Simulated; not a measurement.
A relaxed structure of Be. Computed with r2SCAN (plane waves to 500 eV, PAW, scalar-relativistic).

```xyz
2
Lattice="2.2631 0.0000 0.0000 -1.1316 1.9599 0.0000 0.0000 0.0000 3.5631" Properties=species:S:1:pos:R:3 pbc="T T T"
Be     0.0000     1.3066     0.8908
Be     1.1316     0.6533     2.6723
```

Task: Find the space group and the Wyckoff positions (tolerance 0.01 Å).

Result: Space group P6₃/mmc (No. 194); a = 2.263 Å, b = 2.263 Å, c = 3.563 Å, α = 90.00°, β = 90.00°, γ = 120.00°

```tsv
atom	site	symmetry	x	y	z
Be	2c	-6m2	0.3333	0.6667	0.2500
```

This is the hcp (Mg type).

Task: Give the shortest distances between elements (the closest pairs, up to four, under 3.6 Å).

Result: Be–Be 2.21 Å.

| Item | Result |
|---|---|
| Volume per atom | 7.90 Å³ |
| Band gap | no gap (metallic) |
| Density of states at the Fermi level | about 0.037 states/eV/atom (0.05 eV Fermi–Dirac broadening, 23×23×13 k-mesh) |

No spin polarisation in the result.

The run could not lose the symmetry of its start.

It was reached from a disturbed copy of a Im-3m (No. 229) cell (bcc (W type)), against which it lies -0.10 eV/atom.
